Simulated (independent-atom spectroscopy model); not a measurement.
# Photoelectron survey of HfO₂

Material: HfO₂, density 9.68 g/cm³ (nominal value). Peak areas are calculated for a homogeneous solid (computed cross sections, dipole angular factors, TPP-2M paths, tabulated binding energies of the elements, no chemical shifts). The TPP-2M gap parameter is 5.7 eV. At this photon energy non-dipole terms are ignored and TPP-2M is extrapolated. Listed are full shells bound by more than 14 eV, with kinetic energy above 150 eV and area above 1 % of the strongest (a doublet is listed only if both partners pass the cuts on binding and kinetic energy, and then whole if its stronger partner passes 1 %); Auger lines and the 2s levels of N, O and F are left out, and shallow levels are bands in real solids.

Input settings:

```yaml
task: "xps"
elements: ["Hf", "O"]
counts: [1, 2]
density: 9.68   # g/cm^3
photon_energy: 2984.3   # eV
source_analyser_angle: 54.7   # deg
valence_electrons: 16
tpp_gap_parameter: 5.7   # eV
```

Conditions: photon energy 2984.3 eV, 54.7° between source and analyser.

```
binding energy (eV)  assignment  relative intensity
               14.2    Hf 4f7/2                 5.6
               15.9    Hf 4f5/2                 4.5
               29.9    Hf 5p3/2                 3.1
               38.0    Hf 5p1/2                 1.7
               64.2       Hf 5s                 1.6
              211.5    Hf 4d5/2                26.9
              220.0    Hf 4d3/2                19.3
              380.7    Hf 4p3/2                20.9
              438.2    Hf 4p1/2                10.2
              532.0        O 1s                10.8
              538.0       Hf 4s                 8.1
             1662.0    Hf 3d5/2               100.0
             1716.0    Hf 3d3/2                69.0
             2107.0    Hf 3p3/2                38.2
             2365.0    Hf 3p1/2                13.3
             2601.0       Hf 3s                 6.6
```
